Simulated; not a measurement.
**How far is this TmO from the hull?**

These are results of DFT PBE, scalar-relativistic, plane waves, PAW, and for the lanthanide a 4f-in-core norm-conserving potential, in the program, not measurements. Settings: cutoff 690 eV, Γ-centred meshes spaced at most about 0.3 Å⁻¹, and about 0.25 Å⁻¹ or finer for metals (2π included), Gaussian smearing. No spin polarisation.

Formation energies are uncorrected and refer to the elements' standard structures at the same level (O₂ as a molecule).

Temperature and zero-point effects are left out. In TmO F-43m an odd number of valence electrons (the lanthanide is held trivalent, its 4f shell in the core) allows no gap without spin; another valence of the lanthanide, a larger cell or a magnetic state could open one.

The competitors are the elements and 1 reference phase of this chemical system (from databases or known types: Tm2O3), relaxed at the same level; other known phases may be missing.

The candidate was reached from: AgO type (F-43m).

Space group F-43m (No. 216). a = 5.167 Å, b = 5.167 Å, c = 5.167 Å, α = 90.00°, β = 90.00°, γ = 90.00°
```
atom  site  symmetry       x       y       z
  Tm    4a      -43m  0.0000  0.0000  0.0000
   O    4d      -43m  0.2500  0.2500  0.7500
```

The lowest competing mixture at this composition:

| phase | space group | source | share of atoms | ΔE_f (eV/atom) |
| --- | --- | --- | --- | --- |
| Tm | - | element | 0.1667 | 0.000 |
| Tm2O3 | Ia-3 (No. 206) | Materials Project | 0.8333 | -3.656 |

**Question.** What are the hull's energy here, the candidate's formation energy and its margin?

**Answer.** The hull lies at -3.047 eV/atom, the weighted sum of the last column. The candidate has -2.709 eV/atom, which is 0.34 eV/atom above it. The candidate matches no cell in the subsets of the Crystallography Open Database and the Materials Project at hand. The margin is far too high for a likely synthesis. It has the zinc blende type.

The lanthanide is trivalent by construction, without f bands, f moments or other valences. The reference runs of the other elements, and any phases without the lanthanide, used 420 eV, which shifts energies against them by under 10 meV/atom. The lanthanide's reference is the lowest of its hcp, dhcp and fcc cells.
